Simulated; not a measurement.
Crystals of one structure type (rock salt), relaxed and computed with PBE in a plane-wave PAW code.

```tsv
crystal	a (Å)	ΔH_f (eV/atom)
SiC	4.055	0.53
ScC	?	?
TiC	4.333	-0.83
ZrC	4.708	-0.86
NbC	4.485	-0.54
TaC	4.475	-0.60
WC	4.380	0.30
```

Some entries are withheld; supply them.


- ScC, a (Å): 4.680
- ScC, ΔH_f (eV/atom): -0.15

Not the usual ambient phase: SiC, rock salt; WC, rock salt. Standing as an ambient phase not checked: ScC, rock salt. All cells were relaxed under the symmetry of their starts (and spin orders); stability against distortions was not tested throughout. Rows with no word on spin ran without spin polarisation. Spin–orbit coupling is left out wherever it is not named.

Potentials: the later of the program's two PAW sets.

Formation energies count from the lowest solids of the elements computed at the same level, not from gases.
